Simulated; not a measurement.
Al (simple cubic, Pm-3m) at seven volumes, DFT-PBEsol with PAW potentials, scaled uniformly. One row is withheld.

```tsv
V (Å³/atom)	P (GPa)
17.932	?
18.524	4.33
19.115	1.99
19.706	0.00
20.297	-1.70
20.888	-3.15
21.479	-4.39
```

Q: Fit the shown pressures and predict the withheld one.

A: P = (3/2)B₀(x^(7/2) − x^(5/2))[1 + (3/4)(B′ − 4)(x − 1)] with x = (V₀/V)^(2/3). Least squares on the six rows gives V₀ = 19.706 Å³/atom, B₀ = 61.3 GPa, B′ = 4.30. At V = 17.932, x = 1.0649 and P = 7.09 GPa. The run itself gave 7.05 GPa.

The start of the workflow was typed in or built on a structure type; neither database checked (COD, Materials Project) lists it. It is not the phase usual at ambient conditions (space group No. 225). The PBEsol relaxation kept the symmetry of its start. At this level the phase is mechanically unstable.

Potentials: the earlier of the program's two PAW sets. The files were generated under PBE; for other functionals the program regenerates the frozen cores, and for LDA and PBEsol the local potential too.
